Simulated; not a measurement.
Relaxed MgSe (rock salt):

```yaml
crystal:
  lattice:
    - [0.00000, 2.75420, 2.75420]
    - [2.75420, 0.00000, 2.75420]
    - [2.75420, 2.75420, 0.00000]
  atoms:
    - { symbol: Se, position: [0.00000, 0.00000, 0.00000] }
    - { symbol: Mg, position: [0.50000, 0.50000, 0.50000] }
```

In each cell atom 1 (Se, nearest neighbour Mg at 2.754 Å; its periodic images, 3.9 Å or more away, move with it) moves by s·(1.000, 0.000, 0.000) (along Cartesian x), the rest being held.

These are PBE (plane waves to 420 eV, PAW, scalar-relativistic) values and carry that method's errors. k mesh 8×8×8 (Γ-centred), Fermi-Dirac smearing 0.05 eV. Energies are smeared free energies. MgSe was relaxed with its symmetry unable to fall. ΔE is measured from the undisplaced structure.

| s (Å) | ΔE (meV/cell) |
|---|---|
| -0.280 | 100.1 |
| -0.224 | 59.3 |
| -0.168 | 31.3 |
| -0.112 | withheld |
| -0.056 | 3.2 |
| 0.000 | 0.0 |
| 0.056 | 3.2 |
| 0.112 | withheld |
| 0.168 | 31.3 |
| 0.224 | 59.3 |
| 0.280 | 100.1 |

### Question
Fit an even polynomial form (powers 2, 4) to the given rows and predict ΔE at s = 0.112.

### Answer
Least squares on the 9 given rows: ΔE = (1014)·s² + (3354)·s⁴, in meV/cell with s in Å; root-mean-square residual 0.01 meV/cell. At 0.112 the fit gives 13.2 meV/cell; the calculation gives 13.2 meV/cell, the same to the digits shown. The quadratic term alone would give 12.7 meV/cell.

(For displaced atoms, the force is minus the slope of the energy, and its curvature is a force constant, which sets phonon frequencies.)
